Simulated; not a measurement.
A plane-wave DFT run (scalar-relativistic PAW potentials unless the input names others): input and command.

```yaml
crystal:
  lattice:
    - [9.0300071399, 0.0, 0.0]
    - [-4.51500357, 7.8202155795, 0.0]
    - [0.0, 0.0, 5.0169905917]
  atoms:
    - { symbol: Cs, position: [0.3333333333, 0.6666666667, 0.25] }
    - { symbol: Cs, position: [0.6666666667, 0.3333333333, 0.75] }
    - { symbol: Sc, position: [0.8853041517, 0.7706083034, 0.25] }
    - { symbol: Sc, position: [0.1146958483, 0.8853041517, 0.75] }
    - { symbol: Sc, position: [0.2293916966, 0.1146958483, 0.25] }
    - { symbol: Sc, position: [0.1146958483, 0.2293916966, 0.75] }
    - { symbol: Sc, position: [0.8853041517, 0.1146958483, 0.25] }
    - { symbol: Sc, position: [0.7706083034, 0.8853041517, 0.75] }
basis:
  ecutwfc: "400 K"
kpoints:
  mp_grid: { grid: [6, 6, 8] }
hamiltonian:
  xc: pbe
scf:
  occupations: { method: gaussian, width: 0.1 }
  max_iter: 80
output:
  forces: true
  eigenvalues: true
  stress: true
```

```bash
dft run input.yaml --threads 1 --pin off --max-ram 2560MiB --backend cpu --events-out ev --progress --plain --runs-dir out
```

Will this input run?

The program refuses it, because of a cutoff in the wrong unit (basis.ecutwfc: 420 → "400 K"). With the sound run's settings it is accepted.

Abridged log:
```
Error: inconsistent input (basis.ecutwfc, kpoints): the smallest per-k basis holds n_pw = 0 plane waves (k-point 1, counted from 0 among those solved) but the deck needs at least 43 band(s) per channel, and no run solves more bands than the smallest per-k basis has plane waves; raise basis.ecutwfc until the smallest per-k basis, which caps the automatic band count, holds at least 43 plane waves
```